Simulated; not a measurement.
## AcSb (zincblende structure)

Computed with an electronic-structure code (plane waves, PAW, 600 eV cutoff): PBEsol, scalar-relativistic, no spin polarisation, Γ-centred 6×6×6 mesh, 0.05 eV Gaussian smearing; PAW files: the program's generated set soft_2.

```yaml
crystal:
  lattice:
    - [0.00000, 3.71241, 3.71241]
    - [3.71241, 0.00000, 3.71241]
    - [3.71241, 3.71241, 0.00000]
  atoms:
    - { symbol: Ac, position: [0.00000, 0.00000, 0.00000] }
    - { symbol: Sb, position: [0.25000, 0.25000, 0.25000] }
```

The start was a prototype's sites filled with these elements, not a measured cell.

The cell is relaxed to zero pressure at this level.

The cell has space group F-43m (read at 0.01 Å). In it the stress is 0.00, 0.00, 0.00, 0.00, 0.00, 0.00 GPa and the largest force component 0.000 eV/Å. Each change below starts from this cell, without further relaxation. Stress is in GPa, positive in compression, in the order xx, yy, zz, yz, xz, xy; energies are counted from the cell above.

What happens when atom 1 (Ac) is moved by 0.08 Å along y?

The energy changes by 15.2 meV per cell, and the force on it along the shift is -0.380 eV/Å (−F/u = 4.75 eV/Å²). Stress: 0.09, -0.01, 0.09, 0.00, 1.02, 0.00.
```
atom  Fx (eV/Å)      Fy     Fz
 Ac1      0.000  -0.380  0.000
 Sb2      0.000   0.380  0.000
```
In a harmonic crystal the energy would rise by −½F·u = ½ × 4.75 × 0.08² eV = 15.2 meV, which matches.

What stress follows from an engineering strain of -2 % in xz, atoms carried along?

0.01, 0.02, 0.01, 0.00, 0.49, 0.00 GPa; the energy changes by 3.1 meV per cell.
```
atom  Fx (eV/Å)      Fy     Fz
 Ac1      0.000  -0.162  0.000
 Sb2      0.000   0.162  0.000
```
The change of the stress over the strain gives a clamped-atom stiffness of about 24 GPa for this component.
In a harmonic crystal the energy would rise by V(½Cε² − σ₀ε), with σ₀ the stress of the unstrained cell, = 3.1 meV, which matches.

No spin–orbit coupling, a notable omission for heavy elements.

Time and hardware: 3 timed runs behind this (PBEsol single point; inputs of 2 atoms) took 2 to 3.7 s of wall time each, on 4 threads of AMD EPYC 9R45 (Zen 5). Launch command: `dft run input.yaml --threads 4 --pin off --max-ram 4096MiB --backend cpu --events-out ev --progress --plain --runs-dir out`. The hosts were shared, and the program was a development build.
